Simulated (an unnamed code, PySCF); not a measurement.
# BrSn+ (SMILES [Br][Sn+]): values from several kinds of calculation

**Molecular properties.** Highest occupied level: -15.62 eV (CAM-B3LYP/def2-TZVPD, PySCF) [1]. Highest occupied level: -13.24 eV (PBE/def2-TZVPD, PySCF) [1]. Mean static polarisability: 49.0 bohr³ (CAM-B3LYP/def2-TZVPD, PySCF) [1]. Mean static polarisability: 50.2 bohr³ (PBE/def2-TZVPD, PySCF) [1]. Orbital gap: 7.61 eV (CAM-B3LYP/def2-TZVPD, PySCF) [1]. Orbital gap: 3.62 eV (PBE/def2-TZVPD, PySCF) [1]. Vertical electron affinity (to the doublet; negative means unbound): 6.87 eV (CCSD(T)/CBS(def2-TZVPPD,def2-QZVPPD), the unnamed code) [2]. Vertical ionisation energy (to the doublet): 16.77 eV (CCSD(T)/CBS(def2-TZVPPD,def2-QZVPPD), the unnamed code) [2].

[1] gas phase, geometry B3LYP-D3(BJ)/def2-TZVP. [2] geometry B3LYP-D3(BJ)/def2-TZVP (unnamed code). Frozen core, no spin-orbit coupling.

Levels differ between rows, so values are not all on one footing.
